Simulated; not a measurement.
A starting guess for Zr:

```
CELL_PARAMETERS angstrom
      5.07961     0.00000     0.00000
     -2.53981     4.39907     0.00000
      0.00000     0.00000     3.08950
ATOMIC_POSITIONS crystal
  Zr 0.00000 0.00000 0.00000
  Zr 0.33333 0.66667 0.50000
  Zr 0.66667 0.33333 0.50000
```

What pressure does PBE in a plane-wave PAW code find here?

0.5 GPa.

Cell and atoms are relaxed under the start's symmetry. What changes?

The volume grows by 0.4 % and the energy changes by -5 meV/atom; space group P6/mmm. Structure at the end of this first relaxation, on a coarse k-mesh:
```
CELL_PARAMETERS angstrom
      5.04470     0.00000     0.00000
     -2.52235     4.36884     0.00000
      0.00000     0.00000     3.14490
ATOMIC_POSITIONS crystal
  Zr 0.00000 0.00000 0.00000
  Zr 0.33333 0.66667 0.50000
  Zr 0.66667 0.33333 0.50000
```

This is a known high-pressure phase of the composition, computed here at zero pressure and temperature. Symmetry was held in the PBE relaxation; whether a distortion lowers the energy is not shown. No spin polarisation was allowed.

Potentials: the later of the program's two PAW sets.
